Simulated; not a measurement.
CdS:
```cif
data_CdS
_chemical_formula_sum 'S1 Cd1'
_space_group_name_H-M_alt 'P 1'
_space_group_IT_number 1
_cell_length_a 4.07049
_cell_length_b 4.07049
_cell_length_c 4.07049
_cell_angle_alpha 60.000
_cell_angle_beta 60.000
_cell_angle_gamma 60.000
loop_
_space_group_symop_operation_xyz
  'x, y, z'
loop_
_atom_site_label
_atom_site_type_symbol
_atom_site_fract_x
_atom_site_fract_y
_atom_site_fract_z
_atom_site_occupancy
S1 S 0.75000 0.75000 0.75000 1
Cd1 Cd 0.00000 0.00000 0.00000 1
```

This is the LDA-relaxed structure.

Question: All from the unnamed program at the LDA level (PAW), unless another level is named. Give the electronic dielectric constant ε∞ (DFPT).

Answer: 6.63.

Question: What about the largest static χ(2) component?

Answer: 35 pm/V.

Space group F-43m (zinc blende). The LDA relaxation kept the symmetry of its start; phonons on a q-mesh show no instability. Spin–orbit coupling is left out wherever it is not named.

Potentials: the later of the program's two PAW sets.
